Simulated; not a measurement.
The relaxed structure here is a generated cell of Pt: the first start was made by a random draw of sites in a space group, and the end was not matched to a known phase here, so it may be hypothetical. Known forms of Pt include space group No. 225.

The end point of a relaxation of Pt. All values below come from PBEsol (plane waves to 420 eV, PAW, scalar-relativistic).

```xyz
1
Lattice="-1.6763 1.6763 1.3523 1.6763 -1.6763 1.3523 1.6763 1.6763 -1.3523" Properties=species:S:1:pos:R:3 pbc="T T T"
Pt     0.0000     0.0000     1.3523
```

Task: Find the space group and the Wyckoff positions (tolerance 0.01 Å).

Result: Space group I4/mmm (No. 139); a = b = 3.3526 Å, c = 2.7046 Å, α = β = γ = 90.00°

```tsv
atom	site	symmetry	x	y	z
Pt	2b	4/mmm	0.0000	0.0000	0.5000
```

This is the AFLOW prototype A_tI2_139_a (A_a).

Task: Give the shortest distances between elements (the closest pairs, up to four, under 3.6 Å).

Result: Pt–Pt 2.70 Å.

```json
{
 "volume_per_atom": "15.20 Å³",
 "band_gap": "no gap (metallic)",
 "Density of states at the Fermi level": "about 1.0 states/eV/atom (0.05 eV Fermi–Dirac broadening, 22×22×22 k-mesh)"
}
```

No spin polarisation in the result.

It was reached from a disturbed copy of a I-43m (No. 217) cell, against which it lies -0.23 eV/atom.
